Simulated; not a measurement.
Eu (bcc (W type), Im-3m) at seven volumes, plane-wave PAW PBE+D3(BJ), scaled uniformly. One row is withheld.

```csv
V (Å³/atom),P (GPa)
35.360,?
36.525,1.06
37.691,0.50
38.857,0.00
40.023,-0.43
41.188,-0.81
42.354,-1.13
```

### Question
Fit the shown pressures and predict the withheld one.

### Answer
P = (3/2)B₀(x^(7/2) − x^(5/2))[1 + (3/4)(B′ − 4)(x − 1)] with x = (V₀/V)^(2/3). Least squares on the six rows gives V₀ = 38.859 Å³/atom, B₀ = 15.4 GPa, B′ = 3.57. At V = 35.360, x = 1.0649 and P = 1.72 GPa. The run itself gave 1.72 GPa.

The cell was relaxed with PBE+D3(BJ) under the symmetry of its start. Magnetic state: ferromagnetic, chosen from 3 collinear starts compared on coarse meshes (ties went to the first, and starts can fall back to one state), not a proven ground state. Textbook magnetic order: helical. The volume lies over 15 % below that of the usual cell of this phase: another minimum, or an error of the functional. The 4f shell is in the valence, and the state reached may lie above the lowest one. No Hubbard U is applied. The pairwise dispersion correction was not fitted to metals. Scalar-relativistic: spin–orbit coupling is off unless named, which matters more the heavier the elements.

Potentials: the later of the program's two PAW sets.
